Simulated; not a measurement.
An input:

Input:
```yaml
crystal:
  lattice:
    - [5.0796106865, 0.0, 0.0]
    - [-2.5398053433, 4.3990718959, 0.0]
    - [0.0, 0.0, 3.0895]
  atoms:
    - { symbol: Zr, position: [0.0, 0.0, 0.0] }
    - { symbol: Zr, position: [0.3333333333, 0.6666666667, 0.5] }
    - { symbol: Zr, position: [0.6666666667, 0.3333333333, 0.5] }
kpoints:
  mp_grid: { grid: [8, 8, 11] }
hamiltonian:
  xc: r2scan
  pseudopotentials: { kind: paw }
scf:
  occupations: { method: gaussian, width: 0.1 }
relax:
  f_tol: 0.02
  max_steps: 150
  cell: {}
output: { eigenvalues: true }
```

Task: How many symmetry operations and irreducible k-points will the run report?

Result: 24 operations, 60 of 704 k-points.

Task: With a cutoff of 500 eV, how many plane waves at Γ?

Result: 1763.

It took around 60 core-seconds (rough) on shared server cores.

Space group P6/mmm. This is a known high-pressure phase of the composition, computed here at zero pressure and temperature. Symmetry was held in the r²SCAN relaxation; its stability against distortions is not shown here. The run is not spin-polarised.

Potentials: the later of the program's two PAW sets.

The program is a plane-wave DFT code.
